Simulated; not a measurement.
# CrB-type AcAs

Computed with an electronic-structure code (plane waves, PAW, 600 eV cutoff): PBEsol, scalar-relativistic, no spin polarisation, Γ-centred 8×8×6 mesh, 0.05 eV Gaussian smearing. The datasets are the program's generated set soft_2.

```cif
data_structure
_symmetry_space_group_name_H-M 'P 1'
_symmetry_Int_Tables_number 1
_cell_length_a 6.3242
_cell_length_b 6.3242
_cell_length_c 4.8049
_cell_angle_alpha 90.000
_cell_angle_beta 90.000
_cell_angle_gamma 141.441
_cell_volume 119.79
loop_
_atom_site_label
_atom_site_type_symbol
_atom_site_fract_x
_atom_site_fract_y
_atom_site_fract_z
_atom_site_occupancy
Ac1 Ac 0.87634 0.12366 0.25000 1
Ac2 Ac 0.12366 0.87634 0.75000 1
As1 As 0.61733 0.38267 0.25000 1
As2 As 0.38267 0.61733 0.75000 1
```

This is a trial structure made by placing the elements on a prototype's sites, so it needn't be the stable form.

The cell is relaxed to zero pressure at this level.

Path: Γ–Y–C0 | Σ0–Γ–Z–A0 | E0–T–Y | Γ–S–R–Z–T, with Γ = (0.000, 0.000, 0.000), Y = (-0.500, 0.500, 0.000), C0 = (-0.281, 0.719, 0.000), Σ0 = (0.281, 0.281, 0.000), Z = (0.000, 0.000, 0.500), A0 = (0.281, 0.281, 0.500), E0 = (-0.281, 0.719, 0.500), T = (-0.500, 0.500, 0.500), S = (0.000, 0.500, 0.000), R = (0.000, 0.500, 0.500) in reciprocal vectors of the calculation's cell.

Q: Is it a metal or an insulator, and if it has a gap, where are the band edges on this path?

A: A metal: bands cross the Fermi level.

Bands as a text map, energy in eV from the Fermi level (dashes), each leg drawn with the same width:
```
  3.71 |* *      *    * *****   **       ***  *  ********  ****    *  **
  3.43 | * ******  ** *  * * **  **   *  *  ** ** *     ***    *    *   
  3.14 |* *  *** **    * ***       *** *  **  **** *  ** ***  **     ***
  2.86 |***      *      *** *   *         **  *  *** ** *  ***     *****
  2.57 |  *****   *   *       **        **  *****   ** *        ***     
  2.29 | ****** ** *** *   * *            ** * **                  *****
  2.00 |*   ************ **    **        * ** *****  ****      ****     
  1.71 |       ** ****        *  *                  * ***     *         
  1.43 |   *  ** *          ***         *   ***     **   *****          
  1.14 |  * **        * *   *                  **  *                    
  0.86 |*  *    *      * *** *    *    *         ****                   
  0.57 |***             ***        ****      *   ***                    
  0.29 |***    *         ** *                    **                     
  0.00 |*--***--------**-***------------------*****---------------------
 -0.29 |*******         * **        **         *** *******              
 -0.57 |***   **   ***  *****     **  *       ** ***      *             
 -0.86 | *     *  *      *  **   *     *     **   *        ***          
 -1.14 |**********      *** *****  *    **  *********     *   ****      
 -1.43 |        **     **  * **   * *********      *     * ***    ******
 -1.71 |*  *   ** ***** * ***  **                *  **  * **  *****     
 -2.00 | ** *****     *  *  *    ***            * *   **   ***          
 -2.29 |   *     ***** *     *   *  **         *   ***   ***  *         
 -2.57 |    ***  *      *    *        *       ***    ******    *        
 -2.86 |       ** *****       * *             *     ******              
 -3.14 |          ******      **       *     *        ****      ****    
 -3.43 |         *                           *       *  *           *   
 -3.71 |          *** *                 *   *         **             *  
 -4.00 |             *                   ***                          **
        Γ    Y     CΣ     Γ    Z    AE    T     YΓ     S    R    Z     T
```

Formal charges Ac³⁺, As³⁻ balance and leave closed shells on every ion, yet the run finds no gap: the anions' valence bands overlap the cations' empty bands by 0.2 eV on the mesh. Semilocal functionals make gaps too small, by up to about 1 eV in such compounds, so the real crystal may have a narrow gap or be a semimetal.

Run time: 47 s on 4 threads of Arm Neoverse V2, with other jobs on the host, peak memory 1.8 GiB.

For elements this heavy, spin–orbit coupling would shift levels and gaps; it isn't included here.
